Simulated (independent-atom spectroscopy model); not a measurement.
Simulated ion backscattering from a thin film (Rutherford cross sections with L'Ecuyer screening, mean atomic weights, no energy loss or resonances); ideal resolution, and atoms about as light as the ion give no peak. Conditions: 2 MeV ⁴He ions, scattering angle 160°.

Q: Which composition gives this spectrum?

| energy (keV) | relative intensity |
| --- | --- |
| 1049 | 3.7 |
| 1566 | 100.0 |
| 1828 | 64.5 |

In this model the signal per atom, relative to the largest, is 0.0283 for the peak at 1049, 0.172 for the peak at 1566, 1.00 for the peak at 1828.

A. YbMg₂Cu₉
B. Yb₂Mg₂Cu₉
C. Yb₃Mg₂Cu₈
D. Yb₃Mg₂Cu₉

A: A. Assignments: 1049 Mg, 1566 Cu, 1828 Yb. Intensity over signal per atom gives Mg 3.7/0.0283 ≈ 130, Cu 100.0/0.172 ≈ 580, Yb 64.5/1.00 ≈ 65, in the ratio 2 : 9 : 1.
